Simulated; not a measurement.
Input:

Input:
```yaml
crystal:
  lattice:
    - [2.9633667798, 0.0, 0.0]
    - [0.0, 2.9633667798, 0.0]
    - [0.0, 0.0, 2.9633667798]
  atoms:
    - { symbol: Zn, position: [0.5, 0.5, 0.5] }
    - { symbol: Cu, position: [0.0, 0.0, 0.0] }
kpoints:
  mp_grid: { grid: [14, 14, 14] }
  band_path:
    path:
      - [[0.0, 0.0, 0.0], [0.0, 0.5, 0.0], [0.5, 0.5, 0.0], [0.0, 0.0, 0.0], [0.5, 0.5, 0.5], [0.0, 0.5, 0.0]]  # Γ-X-M-Γ-R-X
      - [[0.5, 0.5, 0.5], [0.5, 0.5, 0.0]]  # R-M
    npoints: 18
basis: { xc_grid: 2 }
hamiltonian:
  xc: pbe
  pseudopotentials: { kind: paw }
scf:
  n_extra_bands: 8
  convergence: { dr2_threshold: 0.0000000001 }
  occupations: { method: gaussian, width: 0.1 }
checkpoint: { write: metal.run }
output:
  forces: true
  stress: true
  eigenvalues: true
  cutoff_correction: 700 eV
  dos:
    e_range: [-15.0, 12.0]
    de: 0.05
    nscf_kmesh: { grid: [21, 21, 21] }
    projected: { site_lists: { cell: [Cu, Zn] } }
```

Output (shortened):

```
Pseudopotential: Zn, paw, valence charge 12
Pseudopotential: Cu, paw, valence charge 19
Functional definition: PBE
Crystal: 2 atoms, lattice volume = 26.023 Å³
Basis set: ecut = 420 eV, 485 PW (Γ), exchange–correlation on 40×40×40 points (8 copies of the dense FFT grid, shifted against one another)
Bands: 24, of which v1, the nominal top of the filled ones, is band 16 counted from 1 (15 counted from 0)
Symmetry: 48 space group operations
Space group: Pm-3m (ITA 221), of the structure as read, at distance tolerance 3.0e-5 Å
k-points: 120 of 2744
SCF iter   1: F=—  HF=-9944.388764 eV  |F-HF|=—  |Δ(HF+E_count)|=         —  Δρ=1.99e-3  dr2=5.80e-4  ethr=1.77e-3  ⟨swp⟩=5.3  Hψ=12032  notcnv=0  defer=22
preconditioner: auto → none
SCF iter   2: F=—  HF=-9944.389321 eV  |F-HF|=—  |Δ(HF+E_count)|=   5.57e-4  Δρ=8.44e-4  dr2=1.05e-4  ethr=1.87e-6  ⟨swp⟩=2.1  Hψ=5494  notcnv=0  defer=38
SCF iter   3: F=—  HF=-9944.389345 eV  |F-HF|=—  |Δ(HF+E_count)|=   2.41e-5  Δρ=3.54e-4  dr2=2.13e-5  ethr=3.39e-7  ⟨swp⟩=1.2  Hψ=2956  notcnv=0  defer=38
SCF iter   4: F=—  HF=-9944.389317 eV  |F-HF|=—  |Δ(HF+E_count)|=   2.82e-5  Δρ=8.09e-5  dr2=8.99e-7  ethr=6.88e-8  ⟨swp⟩=2.2  Hψ=3457  notcnv=0  defer=38
SCF iter   5: F=—  HF=-9944.389315 eV  |F-HF|=—  |Δ(HF+E_count)|=   1.63e-6  Δρ=1.61e-5  dr2=7.95e-8  ethr=2.90e-9  ⟨swp⟩=2.2  Hψ=3700  notcnv=0  defer=38
SCF iter   6: F=—  HF=-9944.389315 eV  |F-HF|=—  |Δ(HF+E_count)|=   7.31e-8  Δρ=6.90e-6  dr2=1.60e-8  ethr=2.57e-10  ⟨swp⟩=2.0  Hψ=4060  notcnv=0  defer=38
SCF iter   7: F=—  HF=-9944.389315 eV  |F-HF|=—  |Δ(HF+E_count)|=   3.93e-9  Δρ=4.86e-6  dr2=5.72e-9  ethr=5.16e-11  ⟨swp⟩=1.0  Hψ=2584  notcnv=0  defer=38
SCF iter   8: F=—  HF=-9944.389315 eV  |F-HF|=—  |Δ(HF+E_count)|=  4.84e-10  Δρ=8.56e-7  dr2=2.16e-10  ethr=1.85e-11  ⟨swp⟩=2.3  Hψ=3581  notcnv=0  defer=38
SCF iter   9: F=-9944.389315 eV  HF=-9944.389315 eV  |F-HF|=1.09e-11  |Δ(HF+E_count)|=  4.18e-11  Δρ=2.39e-7  dr2=1.71e-11  ethr=1.00e-12  ⟨swp⟩=7.3  Hψ=10863  notcnv=0
SCF 1 converged in 9 iterations: F = -9944.389315 eV  dr2 = 1.71e-11
NSCF: frozen V_eff on 110 k-points
NSCF: frozen V_eff on 286 k-points
SCF converged after 9 iterations
Free energy (F): -9944.389315 eV
Harris-Foulkes:  -9944.389315 eV  (|F-HF|=1.09e-11)
Internal energy: -9944.387716 eV  (E = F + TS)
E sigma→0 (E₀):  -9944.388515 eV
Entropy (-TS):   -0.001599 eV (-0.800 meV/atom)
Estimated correction to a cutoff of 700 eV: -0.005696 eV
Fermi energy:    14.183180 eV
--- Per-component energies (eV) ---
  E_band       = -326.963225
  E_kinetic    = 431.201521
  E_local      = -5836.807149  (includes V_loc(G=0)·N_el)
  E_nonlocal   = 1001.537907
  E_hartree    = 2545.660713
  E_xc         = -227.444261
  E_vxc        = -168.457862  (∫ρ·V_xc dr)
  E_paw        = -3488.840626  (= ΣΔE_a)
  E_vpaw       = -845.758716  (= ΣTr[D̂ρ^β])
  E_aug_tail   = -0.000145  (compensation charges beyond the density's cutoff)
  E_ewald      = -4369.695676
  E_smearing   = -0.001599  (= −TS)
  E_closure    =  0.000000  (closes the sum)
  Σ components = -9944.389315   (vs F -9944.389315, Δ=0.00e0)
  [band-id]    e_kinetic+e_local+e_nonlocal+2·e_hartree+e_vxc+e_vpaw+e_augmentation_tail = -326.963018   (vs E_band -326.963225, Δ=2.08e-4)
--- Forces (eV/Å), atoms counted from 1 ---
  atom   1  Zn     0.00000000     0.00000000     0.00000000
  atom   2  Cu     0.00000000     0.00000000     0.00000000
  max |Σ_I F_I| component: 0.0 eV/Å
--- Stress (GPa, compression-positive) ---
       -0.001823       0.000000       0.000000
        0.000000      -0.001823       0.000000
        0.000000       0.000000      -0.001823
  P = ⅓ Tr σ = -0.0018 GPa (-0.018 kbar)
--- Band table (eV; the first three rows and the last of 120) ---
  k-point 0: bands = ["-98.7805", "-56.1501", "-56.1501", "-56.1501", "3.9480", "6.4093", "6.4093", "7.0782", "7.0782", "7.0782", "10.6678", "10.6678", "11.5015", "11.5015", "11.5015", "20.2895", "20.2895", "20.2895", "25.2880", "25.2880", "26.1104", …
  k-point 1: bands = ["-98.7805", "-56.1506", "-56.1501", "-56.1501", "4.0393", "6.4195", "6.4285", "7.0702", "7.0702", "7.0821", "10.6627", "10.6762", "11.4709", "11.4709", "11.4980", "19.4149", "20.4282", "20.4282", "25.3359", "25.6933", "26.7774", …
  k-point 2: bands = ["-98.7804", "-56.1519", "-56.1500", "-56.1500", "4.3101", "6.4483", "6.4848", "7.0479", "7.0479", "7.0931", "10.6482", "10.6947", "11.3878", "11.3878", "11.4882", "17.7157", "20.8348", "20.8348", "25.4809", "25.9235", "28.8521", …
  k-point 119: bands = ["-98.7791", "-56.1577", "-56.1577", "-56.1577", "6.5166", "6.5166", "6.5166", "7.3673", "7.3673", "9.9702", "9.9702", "9.9702", "11.7548", "11.7548", "17.8834", "18.4396", "18.4396", "18.4396", "18.6390", "18.6390", "18.6390", …
```

Cost: about 14 core-seconds (a rough figure) on shared cores.

Symmetry was held in the PBE relaxation. No spin polarisation was allowed.

Potentials: the later of the program's two PAW sets.

The program is a plane-wave DFT code.
